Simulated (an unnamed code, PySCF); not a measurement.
**Question.** Find candidates with orbital gap 5.2 to 8.4 eV (PBE/def2-TZVP, PySCF); atomisation energy 480 to 720 kcal/mol (CCSD(T)/CBS(cc-pV(T+d)Z,cc-pV(Q+d)Z) + [CCSDT(Q) - CCSD(T)]/cc-pV(D+d)Z + core + X2C, the unnamed code).

**Answer.** One answer among several that fit: 

```
substance                      orbital gap  atomisation energy                                                                                            conditions
-----------------------------  -----------  ------------------  ----------------------------------------------------------------------------------------------------
H2O4S (SMILES O=S(=O)(O)O)         6.89 eV      601.4 kcal/mol  gas phase, geometry B3LYP-D3(BJ)/def2-SVP; electronic, to ground-state atoms. No spin-orbit coupling
CH3F3Si (SMILES F[SiH2]C(F)F)      5.90 eV      698.1 kcal/mol    gas phase, geometry PBE-D3(BJ)/def2-SVP; electronic, to ground-state atoms. No spin-orbit coupling
```

Stability and synthesis are not judged here.
